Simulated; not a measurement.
**Is this CoSiNi stable against decomposition?**

Method: DFT PBE, scalar-relativistic, plane waves, PAW. Settings: cutoff 420 eV, Γ-centred meshes spaced at most about 0.3 Å⁻¹, and about 0.25 Å⁻¹ or finer for metals (2π included), Gaussian smearing. Spin is collinear in cells that carry moments; the others ran without spin or lost their moments.

The zero of energy is the elements' standard structures at the same level; no fitted shifts are applied.

These are static total energies at zero pressure. The magnetic state reached may not be the lowest.

The competitors are the elements and 15 reference phases of this chemical system (from databases or known types, among them Co2Si, Co3Si, CoSi, CoSi2, CoSi3, CoSi4Ni, CoSiNi, Si2Ni), relaxed at the same level; some compounds that the Crystallography Open Database lists (Si12Ni31) aren't among them, so the margin is a lower bound.

The candidate was reached from: a relaxed cell, shaken at random and relaxed again.

```xyz
6
Lattice="1.8867 1.0893 5.7307 -1.8867 1.0893 5.7307 0.0000 -2.1786 5.7307" Properties=species:S:1:pos:R:3 pbc="T T T"
Si    0.0000    0.0000    8.5961
Si    0.0000    0.0000    0.0000
Ni    0.0000    0.0000    6.3339
Ni    0.0000    0.0000   10.8583
Co    0.0000    0.0000   13.4925
Co    0.0000    0.0000    3.6997
```

Problem. Into what would it decompose?

Solution. Its formation energy is -0.290 eV/atom. The lowest competing mixture at this composition is this:

| phase | space group | source | share of atoms | ΔE_f (eV/atom) |
| --- | --- | --- | --- | --- |
| Co2Si | Pnma (No. 62) | Materials Project | 0.5000 | -0.445 |
| SiNi2 | Pnma (No. 62) | Materials Project | 0.5000 | -0.547 |

The mixture lies at -0.496 eV/atom, and the candidate lies at least 0.21 eV/atom above it. The candidate matches no cell in the subsets of the Crystallography Open Database and the Materials Project at hand. The margin is far too high for a likely synthesis. It carries parallel moments up to 0.5 μB.
